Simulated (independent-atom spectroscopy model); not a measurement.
k-ratios are calculated against notional pure-element standards by Monte Carlo with 8000 tracks; absorption is included, secondary fluorescence is not, and H to Be give no line.

Task: At 20 keV and take-off angle 40° a compound of density 13.577 g/cm³ gives the k-ratios Yb Lα 0.385, Ge Lα 0.128, Ir Mα 0.272. It holds only these elements. What is its simplest formula?

Result: The composition follows by iterating the matrix correction: YbGeIr, with mass fractions Yb 39.5 %, Ge 16.6 %, Ir 43.9 %. The matrix corrections, mass fraction over k-ratio, are Yb 1.03, Ge 1.30, Ir 1.61; the escaping fractions of the generated X-rays are Yb 0.94, Ge 0.41, Ir 0.42.

Run: 0.85 s of CPU time on 1 thread of Intel(R) Xeon(R) Processor @ 2.60GHz (shared host), peak memory 0.87 GiB. The time includes the standards where they had not yet been cached.
